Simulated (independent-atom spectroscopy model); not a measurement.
Simulated ion backscattering from a thin film (Rutherford cross sections with L'Ecuyer screening, mean atomic weights, no energy loss or resonances); ideal resolution, and atoms about as light as the ion give no peak. Conditions: 1.5 MeV ⁴He ions, scattering angle 170°.

Problem. Which composition gives this spectrum?

```csv
energy (keV),relative intensity
642,6.8
956,4.3
1331,90.8
1389,100.0
```

In this model the signal per atom, relative to the largest, is 0.0113 for the peak at 642, 0.0428 for the peak at 956, 0.454 for the peak at 1331, 1.00 for the peak at 1389.

A. Cs₂PbClF₆
B. Cs₂Pb₂ClF₈
C. Cs₂PbClF₁₂
D. Cs₂PbCl₃F₆

Solution. A. Assignments: 642 F, 956 Cl, 1331 Cs, 1389 Pb. Intensity over signal per atom gives F 6.8/0.0113 ≈ 600, Cl 4.3/0.0428 ≈ 100, Cs 90.8/0.454 ≈ 200, Pb 100.0/1.00 ≈ 100, in the ratio 6 : 1 : 2 : 1.
